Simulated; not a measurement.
V₃Ge:
```
V3Ge
1.0
    0.00000     2.96558     2.96558
    2.96558     0.00000     2.96558
    2.96558     2.96558     0.00000
Ge V
1 3
Cartesian
  0.00000   0.00000   0.00000
  2.96558   2.96558   2.96558
  1.48279   1.48279   1.48279
  4.44838   4.44838   4.44838
```
The run is spin-polarised; site moments in μB, atom by atom: 0, -0.07, 0.24, 0.24.

Relaxed with PBEsol. Special points in fractions of this cell's reciprocal vectors: Γ (0.000, 0.000, 0.000); X (0.500, 0.000, 0.500); U (0.625, 0.250, 0.625); K (0.375, 0.375, 0.750); L (0.500, 0.500, 0.500); W (0.500, 0.250, 0.750).

Q: List the band energies nearest the Fermi level at these points for the unnamed program at the PBEsol level (PAW).

A: In eV from the Fermi level; about four levels below and three above (degenerate sets whole), none deeper than 8.9 eV; points with the same levels are listed once.

| k | below | above |
|---|---|---|
| Γ ↑ | -2.86 -2.86 -0.82 -0.82 -0.82 | 1.64 1.64 1.64 |
| X ↑ | -2.41 -2.41 -1.24 -1.14 -1.14 | 0.36 0.41 0.41 |
| U ↑ | -1.34 -0.85 -0.55 -0.08 | 0.09 0.69 1.31 |
| L ↑ | -1.40 -1.40 -0.88 -0.88 | 0.15 0.15 0.15 |
| W ↑ | -1.38 -1.38 -0.95 -0.31 -0.31 | 0.08 0.82 1.46 |
| Γ ↓ | -2.78 -2.78 -0.80 -0.80 -0.80 | 1.82 1.82 1.82 |
| X ↓ | -2.36 -2.36 -1.10 -1.06 -1.06 | 0.33 0.58 0.58 |
| U ↓ | -1.40 -1.26 -0.77 -0.42 | 0.06 0.23 0.87 |
| L ↓ | -1.33 -1.32 -1.32 -0.75 -0.75 | 0.30 0.33 0.33 |
| W ↓ | -1.29 -1.29 -0.88 -0.16 -0.16 | 0.19 1.02 1.47 |

Space group Fm-3m. A made-up cell: these elements were put on the sites of a structure type; neither database checked (COD, Materials Project) lists it. COD files the formula under space group No. 223. Whether it is the stable phase at ambient conditions was not checked. The cell was relaxed with PBEsol under the symmetry of its start. At this level the phase is mechanically unstable. Magnetic state: weakly magnetic, from a ferromagnetic order, the only one run; the small moment on one V site points against the other two. It is not a proven ground state. Spin–orbit coupling is left out wherever it is not named.

Potentials: the earlier of the program's two PAW sets. The files were generated under PBE; for other functionals the program regenerates the frozen cores, and for LDA and PBEsol the local potential too.
